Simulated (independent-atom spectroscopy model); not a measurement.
## X-ray reflectivity of La / SiO₂

Model calculation of the specular X-ray reflectivity by Parratt recursion with Névot-Croce roughness and Henke factors; no beam divergence or background; θ is the grazing angle of incidence, not 2θ. Photon energy 8047.8 eV; layers from the top.

```tsv
layer	density (g/cm³)	thickness (nm)	roughness of its top (nm)
La	5.53	4.8	0.15
SiO₂	2.2	substrate	0.46
```

```csv
θ (°),log₁₀ R
0.1,-0.05
0.15,-0.09
0.2,-0.16
0.25,-0.60
0.3,-0.84
0.35,-1.03
0.4,-1.21
0.45,-1.38
0.5,-1.55
0.55,-1.73
0.6,-1.92
0.65,-2.11
0.7,-2.32
0.75,-2.55
0.8,-2.79
0.85,-3.06
0.9,-3.33
0.95,-3.57
1,-3.70
1.05,-3.70
1.1,-3.63
1.15,-3.57
1.2,-3.53
1.25,-3.51
1.3,-3.52
1.35,-3.55
1.4,-3.60
1.45,-3.66
1.5,-3.75
1.55,-3.85
1.6,-3.97
1.65,-4.10
1.7,-4.25
1.75,-4.40
1.8,-4.53
1.85,-4.63
1.9,-4.68
1.95,-4.69
2,-4.67
2.05,-4.64
```

The reflectivity stays below one half from 0.25° on. Away from its ends the grid shows 2 minima deeper than 0.02 in log₁₀ R, and log₁₀ R is -4.6 at 2.05°.
